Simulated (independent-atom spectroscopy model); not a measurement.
Calculated: angle-resolved photoelectron peak ratio of a uniform film on a substrate, with effective attenuation lengths from TPP-2M inelastic mean free paths (nominal band gaps) corrected for elastic scattering by the single-scattering albedo, Dirac-Hartree-Slater cross sections, magic-angle geometry in the dipole approximation. Angles are from the surface normal. Film CaF₂ (3.11 g/cm³) on SrTiO₃ (5.12 g/cm³), photon energy 1486.7 eV, peaks F 1s (film) and O 1s (substrate).

Attenuation lengths: 2.09 nm for the film peak in the film, 2.43 nm for the substrate peak in the film and 1.58 nm in the substrate.

Question: The model is R = R∞·[1 − exp(−d/(L_f cos θ))]/exp(−d/(L_s cos θ)), with L_f and L_s the lengths of the film and substrate peaks in the film, and R∞ = 1.910 the ratio of the two bulk signals. How thick is the film?

```
emission angle (°)  film/substrate ratio
                 0                  17.0
                10                  17.7
                20                  19.9
                30                  24.8
                40                  35.4
                45                  45.7
                50                  63.4
                55                  97.6
```

Answer: d = 5.5 nm. At normal emission 1 − exp(−d/L_f) = 0.928 and exp(−d/L_s) = 0.104, which gives R ≈ 17.0.
